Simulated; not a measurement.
## Does relaxation matter for the field gradients of MoS2 with Al replacing Mo?

Start: a supercell of MoS2 (space group P6_3/mmc) built from a COD entry, with all atoms left at the host's positions.

Space group P-6m2 (No. 187); a = 6.3380, c = 12.3240 Å, γ = 120.00°.

```
site  Wyckoff  site symmetry       x       y       z
  Al       1a           -6m2  0.0000  0.0000  0.0000
 Mo2       3j            mm2  0.0000  0.5000  0.0000
 Mo5       3k            mm2  0.1667  0.8333  0.5000
 Mo8       1f           -6m2  0.6667  0.3333  0.5000
  S9       2g            3m.  0.0000  0.0000  0.3730
 S10       6n            .m.  0.0000  0.5000  0.3730
 S13       6n            .m.  0.1667  0.8333  0.8730
 S16       2i            3m.  0.6667  0.3333  0.8730
```

One atom of each set is listed.

All values are calculated (DFT, PBE, plane waves and PAW, scalar-relativistic, 420 eV cutoff, Γ-centred 4×4×2 k-points, Fermi–Dirac smearing 0.01 eV, cell charge -1), not measured.

The largest force at the start is 0.48 eV/Å. Relaxing the ions at fixed cell moves them by 0.038 Å at most (atom 21, S) and 0.021 Å rms.

```tsv
site	moved (Å)	first shell before	first shell after	V_zz before (10²¹ V/m²)	η before
Al	0.000	6 S at 2.41 Å	6 S at 2.37 Å	-1.45	0.00
Mo2	0.021	6 S at 2.41 Å	6 S at 2.40 Å	-9.88	0.47
Mo5	0.000	6 S at 2.41 Å	6 S at 2.41 Å	-7.72	0.00
Mo8	0.000	6 S at 2.41 Å	6 S at 2.41 Å	-7.61	0.00
S9	0.001	3 Mo at 2.41 Å	3 Mo at 2.41 Å	-5.33	0.00
S10	0.002	3 Mo at 2.41 Å	3 Mo at 2.41 Å	-5.23	0.01
S13	0.038	2 Mo at 2.41 Å, 1 Al at 2.41 Å	1 Al at 2.37 Å, 2 Mo at 2.40 Å	-4.51	0.77
S16	0.011	3 Mo at 2.41 Å	3 Mo at 2.40 Å	-5.36	0.00
```

(1) What are V_zz and η after the relaxation?

Answers

(1) 

```csv
site,V_zz after,η after,change of V_zz
Al,-1.55,0.00,-0.10
Mo2,-10.85,0.55,-0.97
Mo5,-7.71,0.01,+0.01
Mo8,-7.56,0.00,+0.05
S9,-5.34,0.00,-0.01
S10,-5.22,0.00,+0.01
S13,-5.21,0.79,-0.70
S16,-5.26,0.00,+0.10
```

The largest change of V_zz is on Mo2, from -9.88 to -10.85. In per cent, |V_zz| changes by -1 to +10 on Mo, -2 to +16 on S (all sites that start above 2). The electronic state changes along with the positions (a gap opens), so the changes aren't those of geometry alone.

The defect repeats with the cell of 24 atoms, so it feels its images: sites between two images don't show the values beside a lone defect, and zeros or small values of η there can come from the images' arrangement. Mo and S carry a gradient in the pure host already, so the values there aren't the defect's effect alone. A uniform background compensates the cell's charge. Without spin–orbit coupling (the program notes it for Mo) the gradients can shift by some per cent, and by up to a factor of two, as the program warns.
Before: The run isn't spin-polarised, and a state with spin may lie lower. The defect cell has no gap above 0.1 eV on its mesh, so the values can hang on the smearing and the k-mesh. The neighbours have not yet relaxed around the defect (largest force 0.48 eV/Å), so a real crystal will differ.
After: The relaxation keeps the site symmetry -6m2 of the start, so the impurity can't leave its site; a start off the site could end lower.

Of two timed runs behind this (inputs of 24 atoms), the shorter needed 54 s of wall time and the longer 89 s, on one thread of Intel Xeon Platinum 8259CL (Skylake/Cascade Lake). Launch command: `dft run input.yaml --threads 1 --pin off --max-ram 3072MiB --backend cpu --events-out ev --progress --plain --runs-dir out`. The machines were shared, and the program was a development build.
